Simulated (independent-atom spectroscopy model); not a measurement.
## X-ray reflectivity of SiC / Au / Zr / Al₂O₃

Calculated: specular X-ray reflectivity by Parratt recursion with Névot-Croce roughness and Henke factors; no beam divergence or background; θ is the grazing angle of incidence, not 2θ. Photon energy 17479.3 eV; layers from the top.

| layer | density (g/cm³) | thickness (nm) | roughness of its top (nm) |
| --- | --- | --- | --- |
| SiC | 2.99 | 34.3 | 0.45 |
| Au | 16.74 | 6.52 | 0.27 |
| Zr | 5.95 | 3.06 | 0.73 |
| Al₂O₃ | 3.95 | substrate | 0.56 |

(θ (°), log₁₀ R): (0.060, 0.00), (0.070, 0.00), (0.080, 0.00), (0.090, 0.00), (0.100, -0.01), (0.110, -0.01), (0.120, -0.03), (0.130, -0.13), (0.140, -0.05), (0.150, -0.11), (0.160, -0.18), (0.170, -0.13), (0.180, -0.14), (0.190, -0.21), (0.200, -0.29), (0.210, -0.28), (0.220, -0.28), (0.230, -0.36), (0.240, -0.50), (0.250, -0.56), (0.260, -0.56), (0.270, -0.62), (0.280, -0.79), (0.290, -0.99), (0.300, -1.07), (0.310, -1.09), (0.320, -1.20), (0.330, -1.46), (0.340, -1.79), (0.350, -1.95), (0.360, -1.94), (0.370, -2.01), (0.380, -2.24), (0.390, -2.61), (0.400, -3.04), (0.410, -3.01), (0.420, -2.61), (0.430, -2.35), (0.440, -2.29), (0.450, -2.38), (0.460, -2.55), (0.470, -2.49), (0.480, -2.30), (0.490, -2.20), (0.500, -2.26), (0.510, -2.42), (0.520, -2.53), (0.530, -2.45), (0.540, -2.37), (0.550, -2.41), (0.560, -2.58), (0.570, -2.80), (0.580, -2.85), (0.590, -2.77), (0.600, -2.78), (0.610, -2.93), (0.620, -3.23), (0.630, -3.54), (0.640, -3.52), (0.650, -3.39)

The reflectivity stays below one half from 0.23° on. Away from its ends the grid shows 7 minima deeper than 0.02 in log₁₀ R, and log₁₀ R is -3.4 at 0.65°.
